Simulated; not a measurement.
Data sheet: CeTaN$_{3}$ (DFT)

CeTaN3:
```
CELL_PARAMETERS angstrom
      2.82652     1.63189     4.64753
     -2.82652     1.63189     4.64753
      0.00000    -3.26379     4.64753
ATOMIC_POSITIONS crystal
  Ce 0.52590 0.52590 0.52590
  Ce 0.02590 0.02590 0.02590
  Ta 0.78937 0.78937 0.78937
  Ta 0.28937 0.28937 0.28937
  N  0.95754 0.14262 0.56626
  N  0.56626 0.95754 0.14262
  N  0.14262 0.56626 0.95754
  N  0.06626 0.64262 0.45754
  N  0.64262 0.45754 0.06626
  N  0.45754 0.06626 0.64262
```

Space group R3c (No. 161); conventional cell a = b = 5.6530 Å, c = 13.9426 Å, α = β = 90.00°, γ = 120.00°.

Method: DFT-r²SCAN with PAW potentials. The cell and atoms are relaxed at this level. Other levels are named where they apply.

**Cell and energy**

```
Quantity                                                      Result
-----------------------------------------------------  -------------
Volume per atom                                             12.86 Å³
Density                                                   9.37 g/cm³
Formation energy from the elements (no fitted shifts)  -1.51 eV/atom
```

**Electronic structure**

```
Property                                                                                                                                                    Value
----------------------------  -----------------------------------------------------------------------------------------------------------------------------------
Band gap                                                                                                                    1.16 eV (smallest direct gap 1.17 eV)
Valence-band maximum                                  on the S2–F line, 50 % of the way from S2 (k = 0.000, 0.438, -0.438 in fractions of the reciprocal vectors)
Conduction-band minimum       on the S2–F line, 21 % of the way from S2 (k = 0.000, 0.396, -0.406 in fractions of the reciprocal vectors) (12 equivalent valleys)
Electron effective mass                                                                                                        1.5, 4.0, 18 mₑ (principal values)
Hole effective mass                                                                                                         0.43, 0.69, 2.1 mₑ (principal values)
Gap with spin–orbit coupling                                                                                                                              1.03 eV
```

**Magnetism**

```
Quantity                                          Result
--------------  ----------------------------------------
Magnetic order  non-magnetic (starting moments vanished)
```

**Mechanics**

```
Quantity                                Value
----------------------------------  ---------
Bulk modulus (Birch–Murnaghan fit)  1880 kbar
Pressure derivative B′                    6.2
```

**Charges**

```
Property                              Result
-------------  -----------------------------
Bader charges  Ce +2.10, Ta +2.63, N -1.58 e
```

The start of the workflow was typed in or built on a structure type; neither database checked (COD, Materials Project) lists it. Its standing as an ambient phase is unchecked. The cell was relaxed with r²SCAN under the symmetry of its start; its stability against distortions is not shown here. The workflow began spin-polarised and lost its moments. The 4f shell is in the valence. No Hubbard U is applied. The references are the lowest solids computed at this level, not always the standard phases (solids in place of the gases). Spin–orbit coupling is left out wherever it is not named.

Potentials: the earlier of the program's two PAW sets. The files were generated under PBE; for other functionals the program regenerates the frozen cores, and for LDA and PBEsol the local potential too.
